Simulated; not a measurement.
TiPbO3 (tetragonal-perovskite type, space group P4mm)

Space group P4mm (No. 99); a = 3.8604 Å, b = 3.8604 Å, c = 4.2601 Å, α = 90.00°, β = 90.00°, γ = 90.00°

| atom | site | symmetry | x | y | z |
|---|---|---|---|---|---|
| Ti | 1b | 4mm | 0.5000 | 0.5000 | 0.4659 |
| Pb | 1a | 4mm | 0.0000 | 0.0000 | 0.0060 |
| O | 1b | 4mm | 0.5000 | 0.5000 | 0.8794 |
| O | 2c | 2mm. | 0.0000 | 0.5000 | 0.3774 |

Grid over V/V₀ and (c/a)/(c/a)₀, subscript 0 meaning the relaxed cell; the conventional c axis lies along z; no internal relaxation.

Calculation: PBEsol (plane waves to 420 eV, PAW, scalar-relativistic). k mesh 9×9×8 (Γ-centred), Fermi-Dirac smearing 0.05 eV. E stands for the smeared free energy. Points where atoms come too close for the PAW data are left out (x in tables, blank in figures). As the atoms are clamped, bonds stretch with the cell, which overstates energies and stresses. Spin-orbit coupling is left out, though Pb is heavy. TiPbO3 is run without spin polarisation. TiPbO3 was relaxed with its symmetry unable to fall.

Changes of ΔE (kJ/mol of atoms) from the point V/V₀ = 1.000, (c/a)/(c/a)₀ = 1.000 when one coordinate moves alone (two changes are said to add if the coupling is within 5 % of the smaller one, nearly so within 20 %):

```json
[
 {"point": "V/V₀ = 1.000, (c/a)/(c/a)₀ = 0.960", "change": "0.714"},
 {"point": "V/V₀ = 1.000, (c/a)/(c/a)₀ = 0.980", "change": "0.171"},
 {"point": "V/V₀ = 0.960, (c/a)/(c/a)₀ = 1.000", "change": "1.137"},
 {"point": "V/V₀ = 0.980, (c/a)/(c/a)₀ = 1.000", "change": "0.273"},
 {"point": "V/V₀ = 1.020, (c/a)/(c/a)₀ = 1.000", "change": "0.255"},
 {"point": "V/V₀ = 1.040, (c/a)/(c/a)₀ = 1.000", "change": "0.985"},
 {"point": "V/V₀ = 1.000, (c/a)/(c/a)₀ = 1.020", "change": "0.156"},
 {"point": "V/V₀ = 1.000, (c/a)/(c/a)₀ = 1.040", "change": "0.597"}
]
```

Problem. What is the change at V/V₀ = 0.980, (c/a)/(c/a)₀ = 0.980, where both move, and how far is it from the sum?

Solution. The sum of the single changes is 0.273 + (0.171) = 0.444; the calculation gives 0.447, so they add (within 5 % of the smaller single change).

Problem. Do the two effects add at V/V₀ = 1.040, (c/a)/(c/a)₀ = 1.020? Give the computed change.

Solution. The sum of the single changes is 0.985 + (0.156) = 1.141; the calculation gives 1.104, so the coupling contributes -0.037 (over 20 % of the smaller single change, not additive).

Problem. What is the change at V/V₀ = 0.960, (c/a)/(c/a)₀ = 1.040, where both move, and how far is it from the sum?

Solution. The sum of the single changes is 1.137 + (0.597) = 1.734; the calculation gives 1.860, so the coupling contributes 0.126 (over 20 % of the smaller single change, not additive).

(Under strain, the slope of the energy per volume gives the stress and its curvature an elastic modulus.)
